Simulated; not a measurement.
Ta$_{2}$CF$_{2}$:
```xyz
5
Lattice="2.9954 0.0000 0.0000 -1.4977 2.5941 0.0000 0.0000 0.0000 37.0000" Properties=species:S:1:pos:R:3 pbc="T T F"
F      0.0000     0.0000    15.7061
Ta     1.4977     0.8647    17.1497
C      0.0000     0.0000    18.5000
Ta     0.0000     1.7294    19.8503
F      0.0000     0.0000    21.2939
```
The layer is periodic in x and y and isolated along z.

Relaxed with PBE.

### Question
All from plane-wave PAW PBE, unless another level is named. Give the electronic character.

### Answer
metallic.

### Question
What about the work function?

### Answer
3.83 eV.

### Question
Next, the gap with spin–orbit coupling?

### Answer
none.

Space group P-3m1 (M2XT2 MXene (hcp sites)-type). The layer was typed in or built on a layer type; whether it exists free-standing was not checked. Symmetry was held in the PBE relaxation; whether a distortion lowers the energy is not shown. No spin polarisation was allowed. Scalar-relativistic: spin–orbit coupling is off unless named, which matters more the heavier the elements.

Potentials: the later of the program's two PAW sets.
